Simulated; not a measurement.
CsBr (CsCl type, space group No. 221) under volume change, PBEsol (plane waves, PAW), scaled uniformly.

| V (Å³/atom) | E − E(relaxed) (meV/atom) | P (GPa) | gap on the k-mesh (eV) |
|---|---|---|---|
| 34.735 | 18.6 | 1.91 | 4.59 |
| 35.880 | 7.7 | 1.15 | 4.66 |
| 37.025 | 1.8 | 0.52 | 4.56 |
| 38.170 | 0.0 | 0.00 | 4.45 |
| 39.316 | 1.6 | -0.43 | 4.34 |
| 40.461 | 6.0 | -0.79 | 4.24 |
| 41.606 | 12.7 | -1.08 | 4.15 |

Question: What does a third-order Birch–Murnaghan fit give for V₀, B₀ and B′?

Answer: V₀ = 38.17 Å³/atom, B₀ = 15.8 GPa, B′ = 5.3.

Space group Pm-3m (CsCl type). The PBEsol relaxation kept the symmetry of its start. Scalar-relativistic: spin–orbit coupling is off unless named, which matters more the heavier the elements.

Potentials: the later of the program's two PAW sets.
